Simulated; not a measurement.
Ta2NS2:
```
CELL_PARAMETERS angstrom
      3.31403     0.00000     0.00000
     -1.65701     2.87003     0.00000
      0.00000     0.00000    37.00000
ATOMIC_POSITIONS crystal
  S  0.33333 0.66667 0.42641
  Ta 0.66667 0.33333 0.46928
  N  0.00000 0.00000 0.50000
  Ta 0.33333 0.66667 0.53072
  S  0.66667 0.33333 0.57359
```
The layer is periodic in x and y and isolated along z.

In-plane strain on the PBE-relaxed layer, atoms relaxed; the unnamed program at the PBE level (PAW). Strained cells keep their symmetry and size, so buckling under compression is not allowed; words on stability below refer to the unstrained layer.

```tsv
strain x / y (%)	ΔE (meV/atom)	tension xx (N/m)	tension yy (N/m)	thickness (Å)	work function (eV)
-2 / -2	(withheld)	(withheld)	(withheld)	(withheld)	(withheld)
-1 / 0	(withheld)	(withheld)	(withheld)	(withheld)	(withheld)
0 / 0	0.0	-0.01	-0.01	5.45	5.10
1 / 0	1.1	1.91	0.64	5.42	5.13
2 / 2	11.8	4.75	4.75	5.35	5.21
```

Problem. Fill in the missing entries.

Solution. 
- -2 / -2, ΔE (meV/atom): 12.5
- -2 / -2, tension xx (N/m): -5.42
- -2 / -2, tension yy (N/m): -5.42
- -2 / -2, thickness (Å): 5.54
- -2 / -2, work function (eV): 5.01
- -1 / 0, ΔE (meV/atom): 1.2
- -1 / 0, tension xx (N/m): -2.03
- -1 / 0, tension yy (N/m): -0.63
- -1 / 0, thickness (Å): 5.47
- -1 / 0, work function (eV): 5.07

Space group P-3m1 (M2XT2 MXene (fcc sites)-type). The layer was typed in or built on a layer type; whether it exists free-standing was not checked. The cell was relaxed with PBE under the symmetry of its start; its stability against distortions is not shown here. The workflow began spin-polarised and lost its moments. Spin–orbit coupling is left out wherever it is not named.

Potentials: the later of the program's two PAW sets.
